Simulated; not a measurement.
An input:

Input:
```yaml
crystal:
  lattice:
    - [5.1260820163, 0.0, 0.0]
    - [-2.5630410082, 4.439317248, 0.0]
    - [0.0, 0.0, 6.7847703892]
  atoms:
    - { symbol: S, position: [0.3333333333, 0.6666666667, 0.25] }
    - { symbol: S, position: [0.6666666667, 0.3333333333, 0.75] }
    - { symbol: K, position: [0.0, 0.0, 0.0] }
    - { symbol: K, position: [0.0, 0.0, 0.5] }
    - { symbol: K, position: [0.6666666667, 0.3333333333, 0.25] }
    - { symbol: K, position: [0.3333333333, 0.6666666667, 0.75] }
kpoints:
  mp_grid: { grid: [6, 6, 4] }
  band_path:
    path:
      - [[0.0, 0.0, 0.0], [0.5, 0.0, 0.0], [0.3333333333, 0.3333333333, 0.0], [0.0, 0.0, 0.0], [0.0, 0.0, 0.5], [0.5, 0.0, 0.5], [0.3333333333, 0.3333333333, 0.5], [0.0, 0.0, 0.5]]  # Γ-M-K-Γ-A-L-H-A
      - [[0.5, 0.0, 0.5], [0.5, 0.0, 0.0]]  # L-M
      - [[0.3333333333, 0.3333333333, 0.5], [0.3333333333, 0.3333333333, 0.0]]  # H-K
      - [VBM, CBM]
    npoints: 12
basis: { xc_grid: 2 }
hamiltonian:
  xc: lda
  pseudopotentials: { kind: paw }
scf:
  n_extra_bands: 12
  convergence: { dr2_threshold: 0.0000000001 }
  occupations: { method: fixed }
checkpoint: { write: static.run }
output:
  forces: true
  stress: true
  eigenvalues: true
  cutoff_correction: 700 eV
  dos:
    e_range: [-15.0, 12.0]
    de: 0.05
    nscf_kmesh: { grid: [10, 10, 6] }
    projected: { site_lists: { cell: [K, S] } }
```

Task: How many symmetry operations and irreducible k-points will the run report?

Result: 24 operations, 21 of 144 k-points.

Task: With a cutoff of 420 eV, how many plane waves at Γ?

Result: 3029.

It took roughly 26 core-seconds on shared server cores.

Space group P6_3/mmc. The workflow started from an entry of the Crystallography Open Database (COD), which files this formula under 2 space groups. Its standing as an ambient phase is unchecked. The cell was relaxed with LDA under the symmetry of its start; phonons on a q-mesh show weakly imaginary modes. The volume moved by -35 % from the start of the relaxation. The volume fell by over 15 % from the filed cell, which may lack light atoms or belong to other conditions.

Potentials: the later of the program's two PAW sets.

The program is a plane-wave DFT code.
